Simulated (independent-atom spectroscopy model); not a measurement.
TaBiO₄: ion backscattering

Material: TaBiO₄, density 9.052 g/cm³ (from a cell in the Crystallography Open Database). Simulated ion backscattering from a thin film (Rutherford cross sections with L'Ecuyer screening, mean atomic weights, no energy loss or resonances); ideal resolution, and atoms about as light as the ion give no peak.

Input settings:

```yaml
task: "rbs"
elements: ["Ta", "Bi", "O"]
counts: [1, 1, 4]
density: 9.052   # g/cm^3
ion: "He"
ion_energy: 2.0   # MeV
scattering_angle: 150   # deg
```

Conditions: 2 MeV ⁴He ions, scattering angle 150°.

| energy (keV) | assignment | relative intensity | kinematic factor | cross section (b/sr) |
| --- | --- | --- | --- | --- |
| 770 | O | 3.4 | 0.3848 | 0.0850 |
| 1841 | Ta | 77.6 | 0.9207 | 7.81 |
| 1862 | Bi | 100.0 | 0.9310 | 10.1 |

Question: How do the shares of the listed intensity compare with the atomic fractions?

Answer: Bi: 55.3 % of the intensity, 16.7 % of the atoms; Ta: 42.9 % of the intensity, 16.7 % of the atoms; O: 1.9 % of the intensity, 66.7 % of the atoms. The Rutherford cross section grows roughly as Z².
